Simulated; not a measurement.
**Property card for SiBi$_{2}$O$_{5}$**

SiBi2O5:
```
SiBi2O5
1.0
    7.66095    -2.77703     0.00000
    7.66095     2.77703     0.00000
    0.00000     0.00000     5.35822
Si Bi O
2 4 10
Cartesian
  7.66095  -1.00299   4.01866
  7.66095   1.00299   1.33955
  5.12455  -1.58089   1.33955
 10.19735   1.58089   4.01866
 10.19735  -1.58089   1.33955
  5.12455   1.58089   4.01866
  3.84253   0.00000   0.00000
 11.47936   0.00000   2.67911
 11.47936   0.00000   0.00000
  3.84253   0.00000   2.67911
  6.25614  -1.81191   4.01866
  9.06575   1.81191   1.33955
  9.06575  -1.81191   4.01866
  6.25614   1.81191   1.33955
  7.66095   0.00000   0.00000
  7.66095   0.00000   2.67911
```

Space group Cmcm (No. 63); conventional cell a = 15.322 Å, b = 5.554 Å, c = 5.358 Å, α = β = γ = 90.00°.

Method: PBE in a plane-wave PAW code. Structure relaxed to zero pressure with the same functional. Other levels are named where they apply.

Cell and energy:

- Volume per atom: 14.25 Å³
- Density: 7.66 g/cm³
- Formation energy from the elements (no fitted shifts): -1.79 eV/atom

Electronic structure:

- Band gap: 2.76 eV (smallest direct gap 2.78 eV)
- Valence-band maximum: on the Γ–Z line, 35 % of the way from Γ (k = 0.000, 0.000, 0.177 in fractions of the reciprocal vectors)
- Conduction-band minimum: at Γ
- Electron effective mass: 0.33, 0.33, 1.8 mₑ (principal values)
- Hole effective mass: 0.70, 2.2, 3.9 mₑ (principal values)

Mechanics:

Bulk modulus (Birch–Murnaghan fit): 91.4 GPa
Pressure derivative B′: 5.4

The start of the workflow was typed in or built on a structure type; neither database checked (COD, Materials Project) lists it. Its standing as an ambient phase is unchecked. Symmetry was held in the PBE relaxation; whether a distortion lowers the energy is not shown. The references are the lowest solids computed at this level, not always the standard phases (solids in place of the gases). Scalar-relativistic: spin–orbit coupling is off unless named, which matters more the heavier the elements.

Potentials: the earlier of the program's two PAW sets.
